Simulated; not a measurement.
MoIr (L1₀ or tetragonal B2, P4/mmm) at seven volumes, plane-wave PAW PBEsol, shape and atoms relaxed at each. One row is withheld.

| V (Å³/atom) | P (GPa) |
|---|---|
| 13.223 | 39.79 |
| 13.659 | 24.25 |
| 14.095 | 11.11 |
| 14.531 | 0.00 |
| 14.967 | ? |
| 15.403 | -17.30 |
| 15.839 | -23.96 |

Problem. Fit the shown pressures and predict the withheld one.

Solution. Third-order Birch–Murnaghan: P = (3/2)B₀(x^(7/2) − x^(5/2))[1 + (3/4)(B′ − 4)(x − 1)] with x = (V₀/V)^(2/3). Least squares on the six rows gives V₀ = 14.532 Å³/atom, B₀ = 339.2 GPa, B′ = 4.60. At V = 14.967, x = 0.9805 and P = -9.35 GPa. The run itself gave -9.38 GPa.

The start of the workflow was typed in or built on a structure type; neither database checked (COD, Materials Project) lists it. COD files the formula under space group No. 51. Whether it is the stable phase at ambient conditions was not checked. The PBEsol relaxation kept the symmetry of its start; whether a distortion lowers the energy is not shown. The run is not spin-polarised. Spin–orbit coupling is left out wherever it is not named.

Potentials: the earlier of the program's two PAW sets. The files were generated under PBE; for other functionals the program regenerates the frozen cores, and for LDA and PBEsol the local potential too.
